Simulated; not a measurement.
Input:

Input:
```yaml
crystal:
  lattice:
    - [1.6573561357, -5.1313075966, 0.0]
    - [1.6573561357, 5.1313075966, 0.0]
    - [0.0, 0.0, 4.1983541687]
  atoms:
    - { symbol: P, position: [0.3944208634, 0.6055791366, 0.5727256243] }
    - { symbol: P, position: [0.6055791366, 0.3944208634, 0.4272743757] }
    - { symbol: P, position: [0.8944208634, 0.1055791366, 0.9272743757] }
    - { symbol: P, position: [0.1055791366, 0.8944208634, 0.0727256243] }
kpoints:
  mp_grid: { grid: [13, 13, 10] }
basis: { xc_grid: 2 }
hamiltonian:
  xc: pbesol
  pseudopotentials: { kind: paw }
scf:
  occupations: { method: gaussian, width: 0.05 }
relax:
  f_tol: 0.01
  max_steps: 60
  cell: { stress_tol: 0.015 }
output: { eigenvalues: true }
```

Output (shortened):

```
Pseudopotential: P, paw, valence charge 5
Functional definition: PBEsol
Crystal: 4 atoms, lattice volume = 71.409 Å³
Basis set: ecut = 420 eV, 1383 PW (Γ), exchange–correlation on 80×80×60 points (8 copies of the dense FFT grid, shifted against one another)
Bands: 14, of which v1, the nominal top of the filled ones, is band 10 counted from 1 (9 counted from 0)
Symmetry: 8 space group operations
Space group: Cmce (ITA 64), of the structure as read, at distance tolerance 4.1e-5 Å
k-points: 294 of 1690
SCF iter   1: F=—  HF=-2960.147529 eV  |F-HF|=—  |Δ(HF+E_count)|=         —  Δρ=4.02e-3  dr2=9.67e-3  ethr=1.77e-3  ⟨swp⟩=7.5  Hψ=29930  notcnv=0
preconditioner: auto → Kerker (q_TF=auto, 2.207 Å⁻¹)
SCF iter   2: F=—  HF=-2960.146170 eV  |F-HF|=—  |Δ(HF+E_count)|=   1.36e-3  Δρ=2.38e-3  dr2=3.59e-3  ethr=4.84e-5  ⟨swp⟩=2.4  Hψ=9200  notcnv=0
SCF iter   3: F=—  HF=-2960.145609 eV  |F-HF|=—  |Δ(HF+E_count)|=   5.61e-4  Δρ=3.08e-4  dr2=1.11e-4  ethr=1.80e-5  ⟨swp⟩=2.6  Hψ=6847  notcnv=0
SCF iter   4: F=—  HF=-2960.145601 eV  |F-HF|=—  |Δ(HF+E_count)|=   8.41e-6  Δρ=1.43e-4  dr2=2.49e-5  ethr=5.55e-7  ⟨swp⟩=2.7  Hψ=6583  notcnv=0
SCF iter   5: F=—  HF=-2960.145599 eV  |F-HF|=—  |Δ(HF+E_count)|=   1.51e-6  Δρ=1.89e-5  dr2=4.36e-7  ethr=1.24e-7  ⟨swp⟩=2.0  Hψ=6138  notcnv=0
SCF iter   6: F=-2960.145599 eV  HF=-2960.145599 eV  |F-HF|=1.30e-8  |Δ(HF+E_count)|=   2.43e-8  Δρ=5.05e-6  dr2=3.41e-8  ethr=5.00e-10  ⟨swp⟩=8.2  Hψ=23913  notcnv=0
SCF 1 converged in 6 iterations: F = -2960.145599 eV  dr2 = 3.41e-8
relax step   1: F+E_penalty+E_count = -2960.14559900 eV  Δ(F+E_penalty+E_count) = +0.000e0 eV  max|allowed force component| = 1.517e-2 eV/Å  Δτ_max = 0.0000 Å  P = +0.076 GPa  Ω = 71.409 Å³  (6 SCF iters, dr2 threshold 1.00e-7 eV, accepted)
Crystal: 4 atoms, lattice volume = 71.910 Å³
Basis set: ecut = 420 eV, 1403 PW (Γ), exchange–correlation on 80×80×60 points (8 copies of the dense FFT grid, shifted against one another)
iter 1 solved again at ethr=1.17e-6 eV; its pass at ethr=3.10e-3 eV (dr2=2.34e-4 eV) is discarded
SCF iter   1: F=—  HF=-2960.145703 eV  |F-HF|=—  |Δ(HF+E_count)|=         —  Δρ=6.42e-4  dr2=2.29e-4  ethr=1.17e-6  ⟨swp⟩=3.3  Hψ=34564  notcnv=0
preconditioner: auto → Kerker (q_TF=auto, 2.204 Å⁻¹)
SCF iter   2: F=—  HF=-2960.145664 eV  |F-HF|=—  |Δ(HF+E_count)|=   3.95e-5  Δρ=3.69e-4  dr2=7.73e-5  ethr=1.14e-6  ⟨swp⟩=1.1  Hψ=4160  notcnv=0
SCF iter   3: F=—  HF=-2960.145647 eV  |F-HF|=—  |Δ(HF+E_count)|=   1.65e-5  Δρ=3.82e-5  dr2=7.96e-7  ethr=3.86e-7  ⟨swp⟩=2.5  Hψ=6701  notcnv=0
SCF iter   4: F=—  HF=-2960.145647 eV  |F-HF|=—  |Δ(HF+E_count)|=   1.03e-7  Δρ=8.22e-6  dr2=9.04e-8  ethr=4.41e-10  ⟨swp⟩=8.6  Hψ=24148  notcnv=0
SCF iter   5: F=-2960.145647 eV  HF=-2960.145647 eV  |F-HF|=1.27e-9  |Δ(HF+E_count)|=   2.39e-8  Δρ=2.13e-6  dr2=5.22e-9  ethr=4.41e-10  ⟨swp⟩=4.9  Hψ=14308  notcnv=0
SCF 2 converged in 5 iterations: F = -2960.145647 eV  dr2 = 5.22e-9
relax step   2: F+E_penalty+E_count = -2960.14564724 eV  Δ(F+E_penalty+E_count) = -4.823e-5 eV  max|allowed force component| = 8.449e-3 eV/Å  Δτ_max = 0.0068 Å  P = -0.080 GPa  Ω = 71.910 Å³  energy of the carried Pulay correction = -1.090e-4 eV  (5 SCF …
Crystal: 4 atoms, lattice volume = 71.711 Å³
iter 1 solved again at ethr=1.64e-7 eV; its pass at ethr=3.10e-3 eV (dr2=3.28e-5 eV) is discarded
SCF iter   1: F=—  HF=-2960.145805 eV  |F-HF|=—  |Δ(HF+E_count)|=         —  Δρ=2.34e-4  dr2=3.14e-5  ethr=1.64e-7  ⟨swp⟩=3.6  Hψ=33332  notcnv=0
preconditioner: auto → Kerker (q_TF=auto, 2.205 Å⁻¹)
SCF iter   2: F=—  HF=-2960.145797 eV  |F-HF|=—  |Δ(HF+E_count)|=   7.27e-6  Δρ=1.34e-4  dr2=1.04e-5  ethr=1.57e-7  ⟨swp⟩=1.0  Hψ=4120  notcnv=0
SCF iter   3: F=—  HF=-2960.145795 eV  |F-HF|=—  |Δ(HF+E_count)|=   2.64e-6  Δρ=1.36e-5  dr2=9.56e-8  ethr=5.20e-8  ⟨swp⟩=2.6  Hψ=6759  notcnv=0
SCF iter   4: F=-2960.145795 eV  HF=-2960.145795 eV  |F-HF|=4.19e-9  |Δ(HF+E_count)|=   1.43e-8  Δρ=2.51e-6  dr2=7.82e-9  ethr=4.63e-10  ⟨swp⟩=7.3  Hψ=21097  notcnv=0
SCF 3 converged in 4 iterations: F = -2960.145795 eV  dr2 = 7.82e-9
relax step   3: F+E_penalty+E_count = -2960.14579474 eV  Δ(F+E_penalty+E_count) = -1.475e-4 eV  max|allowed force component| = 3.704e-3 eV/Å  Δτ_max = 0.0024 Å  P = -0.006 GPa  Ω = 71.711 Å³  energy of the carried Pulay correction = -6.566e-5 eV  (4 SCF …
Crystal: 4 atoms, lattice volume = 71.685 Å³
Basis set: ecut = 420 eV, 1395 PW (Γ), exchange–correlation on 80×80×60 points (8 copies of the dense FFT grid, shifted against one another)
iter 1 solved again at ethr=5.28e-9 eV; its pass at ethr=3.10e-3 eV (dr2=1.06e-6 eV) is discarded
SCF iter   1: F=—  HF=-2960.145805 eV  |F-HF|=—  |Δ(HF+E_count)|=         —  Δρ=5.65e-5  dr2=1.46e-6  ethr=5.28e-9  ⟨swp⟩=3.1  Hψ=33574  notcnv=0
preconditioner: auto → Kerker (q_TF=auto, 2.205 Å⁻¹)
SCF iter   2: F=—  HF=-2960.145804 eV  |F-HF|=—  |Δ(HF+E_count)|=   1.36e-6  Δρ=3.25e-5  dr2=5.03e-7  ethr=5.28e-9  ⟨swp⟩=1.0  Hψ=4116  notcnv=0
SCF iter   3: F=—  HF=-2960.145804 eV  |F-HF|=—  |Δ(HF+E_count)|=   1.30e-7  Δρ=2.61e-6  dr2=4.71e-9  ethr=2.51e-9  ⟨swp⟩=2.6  Hψ=7340  notcnv=0
SCF iter   4: F=-2960.145804 eV  HF=-2960.145804 eV  |F-HF|=1.90e-10  |Δ(HF+E_count)|=  2.96e-10  Δρ=7.89e-7  dr2=5.75e-10  ethr=1.22e-11  ⟨swp⟩=6.6  Hψ=20061  notcnv=0
SCF 4 converged in 4 iterations: F = -2960.145804 eV  dr2 = 5.75e-10
relax step   4: F+E_penalty+E_count = -2960.14580392 eV  Δ(F+E_penalty+E_count) = -9.185e-6 eV  max|allowed force component| = 2.345e-3 eV/Å  Δτ_max = 0.0004 Å  P = -0.005 GPa  Ω = 71.685 Å³  energy of the carried Pulay correction = -6.014e-5 eV  (4 SCF …
Crystal: 4 atoms, lattice volume = 71.680 Å³
iter 1 solved again at ethr=3.47e-10 eV; its pass at ethr=3.10e-3 eV (dr2=6.94e-8 eV) is discarded
SCF iter   1: F=—  HF=-2960.145807 eV  |F-HF|=—  |Δ(HF+E_count)|=         —  Δρ=1.49e-5  dr2=1.29e-7  ethr=3.47e-10  ⟨swp⟩=3.1  Hψ=33557  notcnv=0
preconditioner: auto → Kerker (q_TF=auto, 2.205 Å⁻¹)
SCF iter   2: F=—  HF=-2960.145806 eV  |F-HF|=—  |Δ(HF+E_count)|=   1.13e-6  Δρ=8.46e-6  dr2=4.13e-8  ethr=3.47e-10  ⟨swp⟩=1.8  Hψ=5795  notcnv=0
SCF iter   3: F=-2960.145806 eV  HF=-2960.145806 eV  |F-HF|=3.87e-11  |Δ(HF+E_count)|=   1.32e-8  Δρ=4.95e-7  dr2=1.78e-10  ethr=6.56e-12  ⟨swp⟩=5.6  Hψ=24136  notcnv=0
SCF 5 converged in 3 iterations: F = -2960.145806 eV  dr2 = 1.78e-10
relax step   5: F+E_penalty+E_count = -2960.14580612 eV  Δ(F+E_penalty+E_count) = -2.199e-6 eV  max|allowed force component| = 5.367e-4 eV/Å  Δτ_max = 0.0001 Å  P = +0.001 GPa  Ω = 71.680 Å³  energy of the carried Pulay correction = -5.905e-5 eV  (3 SCF …
Crystal: 4 atoms, lattice volume = 71.680 Å³
iter 1 solved again at ethr=5.39e-7 eV; its pass at ethr=3.10e-3 eV (dr2=1.08e-4 eV) is discarded
SCF iter   1: F=—  HF=-2960.145868 eV  |F-HF|=—  |Δ(HF+E_count)|=         —  Δρ=5.95e-6  dr2=2.61e-9  ethr=5.39e-7  ⟨swp⟩=4.1  Hψ=43773  notcnv=0
preconditioner: auto → Kerker (q_TF=auto, 2.205 Å⁻¹)
SCF iter   2: F=—  HF=-2960.145867 eV  |F-HF|=—  |Δ(HF+E_count)|=   1.24e-6  Δρ=3.05e-6  dr2=6.22e-10  ethr=1.30e-11  ⟨swp⟩=4.8  Hψ=11720  notcnv=0
SCF iter   3: F=—  HF=-2960.145867 eV  |F-HF|=—  |Δ(HF+E_count)|=   5.45e-9  Δρ=6.21e-7  dr2=3.36e-11  ethr=3.11e-12  ⟨swp⟩=2.8  Hψ=7130  notcnv=0
SCF iter   4: F=-2960.145867 eV  HF=-2960.145867 eV  |F-HF|=4.55e-13  |Δ(HF+E_count)|=  2.10e-10  Δρ=9.45e-8  dr2=3.08e-12  ethr=1.00e-12  ⟨swp⟩=7.6  Hψ=26365  notcnv=0
SCF 6 converged in 4 iterations: F = -2960.145867 eV  dr2 = 3.08e-12
relax step   6: F+E_penalty+E_count = -2960.14586652 eV  Δ(F+E_penalty+E_count) = -6.040e-5 eV  max|allowed force component| = 5.421e-4 eV/Å  Δτ_max = 0.0000 Å  P = +0.002 GPa  Ω = 71.680 Å³  stress off target by 5.63e-3 GPa  SCF on the basis re-selected at …
basis re-selected at this cell: Δ(F+E_penalty+E_count) = -6.040e-5 eV, ΔP = +0.002 GPa vs the last step
the relaxation is at rest under the 8 symmetry operations that the run kept from its start: a minimum is not shown …
SCF converged after 4 iterations
Stability not checked: this state was not tested for a lower state beside it, because too few of the mixer's solves of this state at the end of the SCF gave a …
Free energy (F): -2960.145867 eV
Harris-Foulkes:  -2960.145867 eV  (|F-HF|=4.55e-13)
Internal energy: -2960.145603 eV  (E = F + TS)
E sigma→0 (E₀):  -2960.145735 eV
Entropy (-TS):   -0.000264 eV (-0.066 meV/atom)
Fermi energy:    8.249823 eV
--- Per-component energies (eV) ---
  E_band       = 29.991127
  E_kinetic    = 280.763310
  E_local      = -235.317448  (includes V_loc(G=0)·N_el)
  E_nonlocal   = 136.258983
  E_hartree    = 60.764448
  E_xc         = -243.906834
  E_vxc        = -242.690487  (∫ρ·V_xc dr)
  E_paw        = -2216.427678  (= ΣΔE_a)
  E_vpaw       = -30.552144  (= ΣTr[D̂ρ^β])
  E_aug_tail   = 0.000012  (compensation charges beyond the density's cutoff)
  E_ewald      = -742.464780
  E_core_change = 0.184384  (= ΣΔE_core)
  E_smearing   = -0.000264  (= −TS)
  E_closure    =  0.000000  (closes the sum)
  Σ components = -2960.145867   (vs F -2960.145867, Δ=0.00e0)
  [band-id]    e_kinetic+e_local+e_nonlocal+2·e_hartree+e_vxc+e_vpaw+e_augmentation_tail = 29.991122   (vs E_band 29.991127, Δ=-4.92e-6)
--- Forces (eV/Å), atoms counted from 1 ---
  atom   1  P      0.00000000    -0.00008346    -0.00054211
  atom   2  P      0.00000000     0.00008346     0.00054211
  atom   3  P      0.00000000    -0.00008346     0.00054211
  atom   4  P      0.00000000     0.00008346    -0.00054211
  max |Σ_I F_I| component: 0.00e0 eV/Å
--- Stress (GPa, compression-positive) ---
        0.005626       0.000000       0.000000
        0.000000       0.001693       0.000000
        0.000000       0.000000       0.000152
  P = ⅓ Tr σ = 0.0025 GPa (0.025 kbar)
--- Band table (eV; the first three rows and the last of 294) ---
  k-point 0: bands = ["-7.7054", "-4.4204", "-0.8917", "1.0121", "3.1539", "3.9931", "4.2154", "5.3676", "5.6701", "6.9414", "9.2052", "9.4199", "10.1409", "11.6577"]
  k-point 1: bands = ["-7.6398", "-4.4847", "-1.0309", "1.0358", "3.4013", "3.4763", "4.2652", "5.6712", "6.0195", "6.5340", "9.2670", "9.8712", "10.0919", "11.4195"]
  k-point 2: bands = ["-7.4448", "-4.7044", "-1.2484", "1.0236", "2.6307", "4.2232", "4.4103", "5.6598", "5.7649", "7.0228", "9.5157", "9.8834", "10.7073", "10.9395"]
  k-point 293: bands = ["-6.0322", "-6.0322", "-1.5694", "-1.5694", "5.1317", "5.1317", "5.7356", "5.7356", "7.0004", "7.0004", "9.5756", "9.5756", "10.9477", "10.9477"]
--- Relaxed structure (5 steps of the walk, 5 accepted, 1 SCFs on fresh bases) ---
  F+E_penalty+E_count = -2960.14586652 eV   max|allowed force component| = 5.421e-4 eV/Å   (the final SCF, on the basis selected at the relaxed cell)
  cell:  # Å, volume = 71.6803 Å³
    - [1.6589269097462978, -5.1518091703799564, 0.0]
    - [1.6589269097462978, 5.1518091703799564, 0.0]
    - [0.0, 0.0, 4.193560901150331]
  atoms:
    - { symbol: P, position: [0.3948141460932485, 0.6051858539067514, 0.5728235974223314] }
    - { symbol: P, position: [0.6051858539067514, 0.3948141460932485, 0.4271764025776687] }
    - { symbol: P, position: [0.8948141460932487, 0.1051858539067515, 0.9271764025776686] }
    - { symbol: P, position: [0.1051858539067515, 0.8948141460932487, 0.07282359742233131] }
```

Cost: around 110 core-seconds (rough) on shared cores.

Symmetry was held in the PBEsol relaxation. A crystal of weakly bound layers computed without a dispersion correction: the cell and the soft elastic constants depend strongly on that.

Potentials: the later of the program's two PAW sets.

The program is a plane-wave DFT code.
